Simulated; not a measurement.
A run. Input:

Input:
```yaml
crystal:
  lattice:
    - [2.6601484315, 0.0, 0.0]
    - [0.0, 2.6601484315, 0.0]
    - [0.0, 0.0, 4.48203192]
  atoms:
    - { symbol: Ag, position: [0.0, 0.0, 0.0] }
    - { symbol: W, position: [0.5, 0.5, 0.5] }
kpoints:
  mp_grid: { grid: [15, 15, 9] }
hamiltonian:
  xc: pbesol
  pseudopotentials: { paw: { folder: ./paw }, kind: paw }
scf:
  occupations: { method: fermi_dirac, width: 0.1 }
phonons:
  method: dfpt
  response_accuracy: low
  eigenvectors: true
  rigid_motions: translations
```

Output (shortened):

```
Pseudopotential: Ag, paw, valence charge 19
Pseudopotential: W, paw, valence charge 14
Functional definition: PBEsol
Crystal: 2 atoms, lattice volume = 31.717 Å³
Basis set: ecut = 420 eV, 627 PW (Γ), exchange–correlation on 36×36×60 points (8 copies of the dense FFT grid, shifted against one another)
Bands: 21, of which v1, the nominal top of the filled ones, is band 17 counted from 1 (16 counted from 0)
Symmetry: 16 space group operations
k-points: 320 of 2025 (irreducible under 8 space group operations)
SCF iter   1: F=—  HF=-17779.191413 eV  |F-HF|=—  |Δ(HF+E_count)|=         —  Δρ=7.63e-2  dr2=1.80e0  ethr=3.10e-3  ⟨swp⟩=4.1  Hψ=25035  notcnv=0
preconditioner: auto → none
SCF iter   2: F=—  HF=-17778.813165 eV  |F-HF|=—  |Δ(HF+E_count)|=   3.78e-1  Δρ=4.34e-2  dr2=5.90e-1  ethr=3.10e-3  ⟨swp⟩=2.0  Hψ=10577  notcnv=0
SCF iter   3: F=—  HF=-17778.615850 eV  |F-HF|=—  |Δ(HF+E_count)|=   1.97e-1  Δρ=5.53e-3  dr2=8.92e-3  ethr=1.79e-3  ⟨swp⟩=2.1  Hψ=11488  notcnv=0
SCF iter   4: F=—  HF=-17778.614128 eV  |F-HF|=—  |Δ(HF+E_count)|=   1.72e-3  Δρ=1.56e-3  dr2=5.11e-4  ethr=2.70e-5  ⟨swp⟩=2.6  Hψ=13815  notcnv=0
SCF iter   5: F=—  HF=-17778.614169 eV  |F-HF|=—  |Δ(HF+E_count)|=   4.01e-5  Δρ=4.52e-4  dr2=5.15e-5  ethr=1.55e-6  ⟨swp⟩=2.2  Hψ=11266  notcnv=0
SCF iter   6: F=—  HF=-17778.614169 eV  |F-HF|=—  |Δ(HF+E_count)|=   9.30e-7  Δρ=8.93e-5  dr2=2.04e-6  ethr=1.56e-7  ⟨swp⟩=2.5  Hψ=11969  notcnv=0
SCF iter   7: F=—  HF=-17778.614166 eV  |F-HF|=—  |Δ(HF+E_count)|=   3.72e-6  Δρ=3.96e-6  dr2=3.57e-9  ethr=6.17e-9  ⟨swp⟩=2.1  Hψ=10218  notcnv=0
SCF iter   8: F=—  HF=-17778.614166 eV  |F-HF|=—  |Δ(HF+E_count)|=  5.09e-11  Δρ=3.75e-7  dr2=2.59e-11  ethr=1.08e-11  ⟨swp⟩=2.1  Hψ=12058  notcnv=0
SCF iter   9: F=-17778.614166 eV  HF=-17778.614166 eV  |F-HF|=3.64e-12  |Δ(HF+E_count)|=    0.00e0  Δρ=7.11e-8  dr2=2.05e-12  ethr=1.00e-12  ⟨swp⟩=5.0  Hψ=25310  notcnv=0
SCF 1 converged in 9 iterations: F = -17778.614166 eV  dr2 = 2.05e-12
DFPT response loops at Γ: preconditioner auto → Kerker (q_TF=auto, 2.746 Å⁻¹) (partly filled bands, converged f_vac=0.000) …
SCF converged after 9 iterations
Free energy (F): -17778.614166 eV
Harris-Foulkes:  -17778.614166 eV  (|F-HF|=3.64e-12)
Internal energy: -17778.576647 eV  (E = F + TS)
E sigma→0 (E₀):  -17778.595407 eV
Entropy (-TS):   -0.037518 eV (-18.759 meV/atom)
Fermi energy:    20.513072 eV
--- Per-component energies (eV) ---
  E_band       = -291.978512
  E_kinetic    = 888.585023
  E_local      = -2650.453623  (includes V_loc(G=0)·N_el)
  E_nonlocal   = 11.177005
  E_hartree    = 1275.819541
  E_xc         = -424.499611
  E_vxc        = -432.813010  (∫ρ·V_xc dr)
  E_paw        = -12336.624814  (= ΣΔE_a)
  E_vpaw       = -660.113503  (= ΣTr[D̂ρ^β])
  E_aug_tail   = 0.000533  (compensation charges beyond the density's cutoff)
  E_ewald      = -4543.125298
  E_core_change = 0.544598  (= ΣΔE_core)
  E_smearing   = -0.037518  (= −TS)
  E_closure    = 0.000000  (closes the sum)
  Σ components = -17778.614166   (vs F -17778.614166, Δ=0.00e0)
  [band-id]    e_kinetic+e_local+e_nonlocal+2·e_hartree+e_vxc+e_vpaw+e_augmentation_tail = -291.978495   (vs E_band -291.978512, Δ=1.75e-5)
--- Band table (eV; the first three rows and the last of 320) ---
  k-point 0: bands = ["-72.0029", "-53.4311", "-35.4878", "-35.3572", "-35.3572", "-17.7331", "-17.0371", "-17.0371", "11.4585", "13.5187", "13.6367", "16.1586", "16.1586", "17.0402", "17.1029", "17.8541", "20.4864", "23.4949", "23.4949", "25.2820", "28.2242"]…
  k-point 1: bands = ["-72.0029", "-53.4311", "-35.4877", "-35.3572", "-35.3572", "-17.7344", "-17.0372", "-17.0372", "11.5836", "13.5483", "13.6510", "16.1787", "16.1787", "17.0121", "17.1038", "17.6696", "20.1800", "23.4028", "23.4028", "25.2784", "28.7691"]…
  k-point 2: bands = ["-72.0029", "-53.4311", "-35.4874", "-35.3572", "-35.3572", "-17.7377", "-17.0374", "-17.0374", "11.9470", "13.6201", "13.6880", "16.2307", "16.2307", "16.9402", "17.1061", "17.1231", "19.5662", "23.1772", "23.1772", "25.2695", "30.0959"]…
  k-point 319: bands = ["-71.9664", "-53.2645", "-35.5511", "-35.5510", "-35.4459", "-18.0314", "-18.0303", "-17.4815", "13.7198", "14.7346", "14.7607", "15.4658", "16.3298", "17.7418", "18.0716", "18.3493", "21.6566", "27.0057", "27.4619", "28.2644", "28.5815"]
--- Phonons (Γ-DFPT): 4 representative perturbations + reference, on 320 of 2025 k-points (Σ response iterations 9) ---
  ASR residual: 1.870e-3 → 0.000e0 eV/Å²; symmetrization residual: 2.764e-4 eV/Å²
  ASR residual per site (eV/Å²): 1.87e-3 1.26e-3
  Γ frequencies (cm⁻¹): 0.00 0.00 0.00 111.31 111.31 191.60
  non-analytic LO–TO correction: not included (Born effective charges unavailable; polar crystals: no LO–TO splitting at Γ)
```

Cost: about 60 core-seconds (a rough figure) on shared cores.

Space group P4/mmm (L1₀ or tetragonal B2). The start of the workflow was typed in or built on a structure type; neither database checked (COD, Materials Project) lists it. Its standing as an ambient phase is unchecked. The cell was relaxed with PBEsol under the symmetry of its start. At this level the phase is mechanically unstable. No spin polarisation was allowed. Its formation energy is positive at this level, so the cell may be metastable or incomplete. As this level gives no gap, phonon frequencies hold no LO–TO term and depend on the k-mesh and smearing (Fermi–Dirac, 0.1 eV here). Scalar-relativistic: spin–orbit coupling is off unless named, which matters more the heavier the elements.

Potentials: the earlier of the program's two PAW sets. The files were generated under PBE; for other functionals the program regenerates the frozen cores, and for LDA and PBEsol the local potential too.

The program is a plane-wave DFT code.
